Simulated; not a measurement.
A trial cell of BaTiO3 was relaxed with r2SCAN (plane waves to 500 eV, PAW, scalar-relativistic).

Before: R-3c, hexagonal axes (No. 167), hR10; a = b = 5.647 Å, c = 13.800 Å, α = β = 90.00°, γ = 120.00°.

After relaxation:

Simulated powder pattern, Co Kα, λ = 1.79026 Å (kinematic, ideal powder, no thermal factors, no anomalous dispersion; the 24 strongest lines at most, above 1 %, up to 2θ = 90°):

```csv
2θ (°),I/Imax (%)
25.90,19
36.95,100
45.68,25
53.26,34
60.14,9.6
66.59,37
78.67,20
84.49,5.6
```

Problem. Identify the relaxed structure from its pattern: crystal system, space group and cell.

Solution. Cubic, Pm-3m (No. 221), cP5, cubic perovskite type; a = b = c = 3.9944 Å, α = β = γ = 90.00°. Sites: Ba 1b (0.500, 0.500, 0.500); Ti 1a (0.000, 0.000, 0.000); O 3d (0.000, 0.000, 0.500).

Problem. Index the strongest lines.

Solution. 36.95° (110), 45.68° (111), 53.26° (200), 66.59° (211), 78.67° (220).

No spin polarisation in the result.

The run could not lower the symmetry of its start; a shaken copy of this end point relaxes with r2SCAN to R3m (No. 160), 0.009 eV/atom lower.

This is a high-temperature form of BaTiO3; at low temperature it distorts.
